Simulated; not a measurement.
SrTe:
```yaml
crystal:
  lattice:
    - [0.00000, 3.35931, 3.35931]
    - [3.35931, 0.00000, 3.35931]
    - [3.35931, 3.35931, 0.00000]
  atoms:
    - { symbol: Sr, position: [0.00000, 0.00000, 0.00000] }
    - { symbol: Te, position: [0.50000, 0.50000, 0.50000] }
```

Relaxed with PBE. Special points in fractions of this cell's reciprocal vectors: Γ (0.000, 0.000, 0.000); X (0.500, 0.000, 0.500); U (0.625, 0.250, 0.625); K (0.375, 0.375, 0.750); L (0.500, 0.500, 0.500); W (0.500, 0.250, 0.750).

Q: List the band energies nearest the valence-band maximum at these points for PBE (plane waves, PAW).

A: In eV from the valence-band maximum; about four levels below and three above (degenerate sets whole), none deeper than 8.9 eV; points with the same levels are listed once.

| k | below | above |
|---|---|---|
| Γ | 0.00 0.00 0.00 | 2.75 3.32 3.32 3.32 |
| X | -1.92 -0.72 -0.72 | 1.78 3.83 4.82 |
| U | -1.73 -1.69 -0.92 | 2.84 4.86 5.49 |
| L | -2.74 -1.05 -1.05 | 3.85 5.14 5.32 5.32 |
| W | -1.52 -1.52 -1.46 | 3.94 3.94 4.43 |

Space group Fm-3m (rock salt). Symmetry was held in the PBE relaxation. Scalar-relativistic: spin–orbit coupling is off unless named, which matters more the heavier the elements.

Potentials: the later of the program's two PAW sets.
